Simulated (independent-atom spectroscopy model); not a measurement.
Calculated: angle-resolved photoelectron peak ratio of a uniform film on a substrate, with effective attenuation lengths from TPP-2M inelastic mean free paths (nominal band gaps) corrected for elastic scattering by the single-scattering albedo, Dirac-Hartree-Slater cross sections, magic-angle geometry in the dipole approximation. Angles are from the surface normal. Film Sc (2.63 g/cm³) on SiC (3.21 g/cm³), photon energy 1486.7 eV, peaks Sc 2p3/2 (film) and C 1s (substrate).

Attenuation lengths: 2.49 nm for the film peak in the film, 2.72 nm for the substrate peak in the film and 2.32 nm in the substrate.

Problem. The model is R = R∞·[1 − exp(−d/(L_f cos θ))]/exp(−d/(L_s cos θ)), with L_f and L_s the lengths of the film and substrate peaks in the film, and R∞ = 3.272 the ratio of the two bulk signals. How thick is the film?

| emission angle (°) | film/substrate ratio |
| --- | --- |
| 0 | 4.89 |
| 10 | 5.00 |
| 20 | 5.36 |
| 30 | 6.08 |
| 40 | 7.40 |
| 45 | 8.47 |
| 50 | 10.0 |
| 55 | 12.4 |

Solution. d = 2.4 nm. At normal emission 1 − exp(−d/L_f) = 0.618 and exp(−d/L_s) = 0.414, which gives R ≈ 4.89.
